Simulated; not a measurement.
Input file for the program:

Input:
```yaml
crystal:
  lattice:
    - [4.979885331, 0.0, 0.0]
    - [0.0, 4.979885331, 0.0]
    - [0.0, 0.0, 4.979885331]
  atoms:
    - { symbol: Si, position: [0.1906691267, 0.1906691267, 0.1906691267] }
    - { symbol: Si, position: [0.0, 0.5, 0.5] }
    - { symbol: Si, position: [0.1906691267, 0.8093308733, 0.8093308733] }
    - { symbol: Si, position: [0.5, 0.0, 0.5] }
    - { symbol: Si, position: [0.8093308733, 0.1906691267, 0.8093308733] }
    - { symbol: Si, position: [0.5, 0.5, 0.0] }
    - { symbol: Si, position: [0.8093308733, 0.8093308733, 0.1906691267] }
kpoints:
  mp_grid: { grid: [8, 8, 8] }
  band_path:
    path:
      - [[0.0, 0.0, 0.0], [0.0, 0.5, 0.0], [0.5, 0.5, 0.0], [0.0, 0.0, 0.0], [0.5, 0.5, 0.5], [0.0, 0.5, 0.0]]  # Γ-X-M-Γ-R-X
      - [[0.5, 0.5, 0.5], [0.5, 0.5, 0.0]]  # R-M
    npoints: 18
basis: { xc_grid: 2 }
hamiltonian:
  xc: pbesol
  pseudopotentials: { kind: paw }
scf:
  n_extra_bands: 14
  convergence: { dr2_threshold: 0.0000000001 }
  occupations: { method: gaussian, width: 0.05 }
checkpoint: { write: metal.run }
output:
  forces: true
  stress: true
  eigenvalues: true
  cutoff_correction: 700 eV
  dos:
    e_range: [-15.0, 12.0]
    de: 0.05
    nscf_kmesh: { grid: [13, 13, 13] }
    projected: { site_lists: { cell: [Si] } }
```

Output (shortened):

```
Pseudopotential: Si, paw, valence charge 4
Functional definition: PBEsol
Crystal: 7 atoms, lattice volume = 123.497 Å³
Basis set: ecut = 420 eV, 2469 PW (Γ), exchange–correlation on 72×72×72 points (8 copies of the dense FFT grid, shifted against one another)
Bands: 28, of which v1, the nominal top of the filled ones, is band 14 counted from 1 (13 counted from 0)
Symmetry: 24 space group operations
Space group: P-43m (ITA 215), of the structure as read, at distance tolerance 5.0e-5 Å
k-points: 35 of 512 (time reversal used)
SCF iter   1: F=—  HF=-4348.014921 eV  |F-HF|=—  |Δ(HF+E_count)|=         —  Δρ=4.11e-3  dr2=2.95e-2  ethr=1.77e-3  ⟨swp⟩=5.9  Hψ=5317  notcnv=0  defer=82
preconditioner: auto → Kerker (q_TF=auto, 2.130 Å⁻¹)
SCF iter   2: F=—  HF=-4348.010868 eV  |F-HF|=—  |Δ(HF+E_count)|=   4.05e-3  Δρ=2.54e-3  dr2=1.18e-2  ethr=1.06e-4  ⟨swp⟩=1.1  Hψ=1268  notcnv=0  defer=153
SCF iter   3: F=—  HF=-4348.007655 eV  |F-HF|=—  |Δ(HF+E_count)|=   3.21e-3  Δρ=2.82e-4  dr2=1.12e-4  ethr=4.20e-5  ⟨swp⟩=2.8  Hψ=1200  notcnv=0  defer=153
SCF iter   4: F=—  HF=-4348.007665 eV  |F-HF|=—  |Δ(HF+E_count)|=   1.00e-5  Δρ=7.45e-5  dr2=8.86e-6  ethr=4.02e-7  ⟨swp⟩=2.0  Hψ=1172  notcnv=0  defer=153
SCF iter   5: F=—  HF=-4348.007581 eV  |F-HF|=—  |Δ(HF+E_count)|=   8.36e-5  Δρ=1.74e-5  dr2=6.63e-7  ethr=3.16e-8  ⟨swp⟩=2.0  Hψ=1143  notcnv=0  defer=153
SCF iter   6: F=—  HF=-4348.007581 eV  |F-HF|=—  |Δ(HF+E_count)|=   3.81e-7  Δρ=4.30e-6  dr2=4.83e-8  ethr=2.37e-9  ⟨swp⟩=2.3  Hψ=1141  notcnv=0  defer=153
SCF iter   7: F=—  HF=-4348.007581 eV  |F-HF|=—  |Δ(HF+E_count)|=   2.62e-9  Δρ=9.43e-7  dr2=1.23e-9  ethr=1.73e-10  ⟨swp⟩=2.9  Hψ=1206  notcnv=0  defer=153
SCF iter   8: F=-4348.007581 eV  HF=-4348.007581 eV  |F-HF|=1.73e-11  |Δ(HF+E_count)|=  8.55e-11  Δρ=1.95e-7  dr2=6.87e-11  ethr=1.00e-12  ⟨swp⟩=9.9  Hψ=5158  notcnv=0
SCF 1 converged in 8 iterations: F = -4348.007581 eV  dr2 = 6.87e-11
NSCF: frozen V_eff on 110 k-points
NSCF: frozen V_eff on 84 k-points
SCF converged after 8 iterations
Free energy (F): -4348.007581 eV
Harris-Foulkes:  -4348.007581 eV  (|F-HF|=1.73e-11)
Internal energy: -4348.001874 eV  (E = F + TS)
E sigma→0 (E₀):  -4348.004727 eV
Entropy (-TS):   -0.005707 eV (-0.815 meV/atom)
Estimated correction to a cutoff of 700 eV: -0.002212 eV
Fermi energy:    7.547307 eV
--- Per-component energies (eV) ---
  E_band       = 68.252929
  E_kinetic    = 282.084699
  E_local      = -109.171514  (includes V_loc(G=0)·N_el)
  E_nonlocal   = 181.387455
  E_hartree    = 29.523951
  E_xc         = -384.278070
  E_vxc        = -329.623546  (∫ρ·V_xc dr)
  E_paw        = -3490.693455  (= ΣΔE_a)
  E_vpaw       = -15.472125  (= ΣTr[D̂ρ^β])
  E_aug_tail   = 0.000044  (compensation charges beyond the density's cutoff)
  E_ewald      = -857.075909
  E_core_change = 0.220925  (= ΣΔE_core)
  E_smearing   = -0.005707  (= −TS)
  E_closure    =  0.000000  (closes the sum)
  Σ components = -4348.007581   (vs F -4348.007581, Δ=0.00e0)
  [band-id]    e_kinetic+e_local+e_nonlocal+2·e_hartree+e_vxc+e_vpaw+e_augmentation_tail = 68.252916   (vs E_band 68.252929, Δ=-1.37e-5)
--- Forces (eV/Å), atoms counted from 1 ---
  atom   1  Si     0.00056037     0.00056037     0.00056037
  atom   2  Si     0.00000000     0.00000000     0.00000000
  atom   3  Si     0.00056037    -0.00056037    -0.00056037
  atom   4  Si     0.00000000     0.00000000     0.00000000
  atom   5  Si    -0.00056037     0.00056037    -0.00056037
  atom   6  Si     0.00000000     0.00000000     0.00000000
  atom   7  Si    -0.00056037    -0.00056037     0.00056037
  max |Σ_I F_I| component: 1.48e-16 eV/Å
--- Stress (GPa, compression-positive) ---
       -0.001866       0.000000       0.000000
        0.000000      -0.001866       0.000000
        0.000000       0.000000      -0.001866
  P = ⅓ Tr σ = -0.0019 GPa (-0.019 kbar)
--- Band table (eV; the first three rows and the last of 35) ---
  k-point 0: bands = ["-5.1569", "0.0102", "0.0102", "0.1595", "0.1595", "0.1595", "0.6596", "5.1500", "5.1500", "5.1500", "6.0333", "6.0333", "6.0333", "7.5654", "7.5654", "8.4110", "8.4110", "8.4110", "9.7785", "10.1890", "10.1890", "10.1890", "11.6914", …
  k-point 1: bands = ["-5.0715", "-1.0283", "0.0677", "0.2069", "0.2069", "0.4552", "1.5487", "4.6770", "4.8994", "4.8994", "5.6736", "5.9767", "5.9767", "7.8650", "8.2156", "8.3623", "8.9007", "8.9007", "9.5760", "9.6947", "9.6947", "10.4077", "11.3951", …
  k-point 2: bands = ["-4.8168", "-2.0755", "0.2242", "0.3324", "0.3324", "0.5670", "2.8937", "3.8914", "4.3141", "4.3141", "5.0553", "6.1002", "6.1002", "8.0896", "8.4267", "8.6390", "8.6390", "8.9480", "9.5391", "10.3359", "10.3359", "10.8336", "11.5231", …
  k-point 34: bands = ["-2.0283", "-1.8643", "-1.8643", "-1.8643", "-0.0357", "-0.0357", "-0.0357", "1.7555", "7.3315", "7.3315", "7.3315", "8.1675", "8.1675", "8.9724", "8.9724", "8.9724", "9.6019", "10.7615", "10.7615", "11.0300", "11.0300", "11.0300", …
```

Cost: roughly 50 core-seconds on shared cores.

The start of the workflow was typed in or built on a structure type; neither database checked (COD, Materials Project) lists it. It is not the phase usual at ambient conditions (space group No. 227). The PBEsol relaxation kept the symmetry of its start; of distortions, only those at the zone centre were tested. The volume moved by -23 % from the start of the relaxation.

Potentials: the later of the program's two PAW sets.

The program is a plane-wave DFT code.
